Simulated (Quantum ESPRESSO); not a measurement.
Cs(BH)3, space group Fm-3m (No. 225):

```xyz
14
Lattice="0.0000 4.8648 4.8648 4.8648 0.0000 4.8648 4.8648 4.8648 0.0000" Properties=species:S:1:pos:R:3 pbc="T T T"
Cs     2.4324     2.4324     2.4324
Cs     7.2972     7.2972     7.2972
B      4.8648     8.5062     4.8648
B      4.8648     1.2234     4.8648
B      1.2234     4.8648     4.8648
B      8.5062     4.8648     4.8648
B      4.8648     4.8648     8.5062
B      4.8648     4.8648     1.2234
H      4.8648     4.8648     7.2964
H      4.8648     4.8648     2.4332
H      7.2964     4.8648     4.8648
H      2.4332     4.8648     4.8648
H      4.8648     7.2964     4.8648
H      4.8648     2.4332     4.8648
```
The cell comes from the Materials Project (a computed structure). It is Cs(BH)3 in Fm-3m; whether this form has been observed was not checked. Stability against distortions was not tested.

```json
[
 {"site": "Cs", "Wyckoff letter": "c", "site symmetry": "-43m"},
 {"site": "B", "Wyckoff letter": "e", "site symmetry": "4mm"},
 {"site": "H", "Wyckoff letter": "e", "site symmetry": "4mm"}
]
```

Cores are frozen. Against all-electron runs on small test molecules, this scheme's |Vzz| missed by +19 % on B, −3 to +1 % on H.

Problem. Where does symmetry force the field gradient to vanish or to be axial, and what does the PAW reconstruction of the field gradient on a scalar-relativistic PBE ground state (a modified build of Quantum ESPRESSO, JTH datasets) give?

Solution. 
```csv
site,by symmetry,Vzz (a.u.),η_Q
Cs,vanishes (cubic site),0,–
B,"axial, η = 0 (an axis of order 3 or more)",-0.077,0.00
H,"axial, η = 0 (an axis of order 3 or more)",0.193,0.00
```
